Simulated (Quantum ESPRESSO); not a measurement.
CaZrF6, space group Fm-3m (No. 225):

```
CaZrF6
1.0
    0.00000     4.26835     4.26835
    4.26835     0.00000     4.26835
    4.26835     4.26835     0.00000
Ca Zr F
1 1 6
Direct
  0.50000   0.50000   0.50000
  0.00000   0.00000   0.00000
  0.76381   0.23619   0.23619
  0.23619   0.76381   0.76381
  0.23619   0.76381   0.23619
  0.76381   0.23619   0.76381
  0.23619   0.23619   0.76381
  0.76381   0.76381   0.23619
```
The geometry is a computed Materials Project entry, not a measured one. It is CaZrF6 in Fm-3m; whether this form has been observed was not checked. Stability against distortions was not tested. The run has no spin polarisation.

```csv
site,Wyckoff letter,site symmetry
Ca,b,m-3m
Zr,a,m-3m
F,e,4mm
```

Cores are frozen. Against all-electron runs on small test molecules, this scheme's |Vzz| missed by −6 to +4 % (−29 % in KF) on F.

### Question
Where does symmetry force the field gradient to vanish or to be axial, and what does PBE PAW (JTH datasets; density from pw.x of a modified build of Quantum ESPRESSO, gradients reconstructed from it by a script) give?

### Answer
```tsv
site	by symmetry	Vzz (a.u.)	η_Q
Ca	vanishes (cubic site)	0	–
Zr	vanishes (cubic site)	0	–
F	axial, η = 0 (an axis of order 3 or more)	0.429	0.00
```
